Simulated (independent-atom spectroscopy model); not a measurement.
## X-ray reflectivity of SrTiO₃ / Si

Simulated: specular X-ray reflectivity by Parratt recursion with Névot-Croce roughness and Henke factors; no beam divergence or background; θ is the grazing angle of incidence, not 2θ. Photon energy 8047.8 eV; layers from the top.

| layer | density (g/cm³) | thickness (nm) | roughness of its top (nm) |
| --- | --- | --- | --- |
| SrTiO₃ | 4.41 | 41.9 | 0.73 |
| Si | 2.33 | substrate | 0.46 |

```tsv
θ (°)	log₁₀ R
0.07	-0.01
0.09	-0.01
0.11	-0.02
0.13	-0.02
0.15	-0.02
0.17	-0.03
0.19	-0.03
0.21	-0.04
0.23	-0.05
0.25	-0.07
0.27	-0.10
0.29	-0.21
0.31	-0.83
0.33	-0.71
0.35	-1.21
0.37	-1.41
0.39	-1.20
0.41	-1.49
0.43	-2.08
0.45	-1.76
0.47	-1.65
0.49	-1.93
0.51	-2.51
0.53	-2.25
0.55	-2.03
0.57	-2.16
0.59	-2.65
0.61	-2.87
0.63	-2.46
0.65	-2.38
0.67	-2.63
0.69	-3.21
0.71	-3.08
0.73	-2.73
0.75	-2.71
0.77	-3.03
0.79	-3.63
0.81	-3.32
0.83	-3.00
0.85	-3.01
0.87	-3.36
0.89	-4.00
0.91	-3.59
0.93	-3.27
0.95	-3.29
0.97	-3.64
0.99	-4.33
1.01	-3.88
1.03	-3.53
1.05	-3.54
1.07	-3.88
1.09	-4.65
1.11	-4.19
1.13	-3.79
1.15	-3.77
1.17	-4.08
1.19	-4.91
1.21	-4.53
1.23	-4.06
1.25	-4.00
```

The reflectivity stays below one half from 0.31° on. Away from its ends the grid shows 11 minima deeper than 0.02 in log₁₀ R, and log₁₀ R is -4.0 at 1.25°.
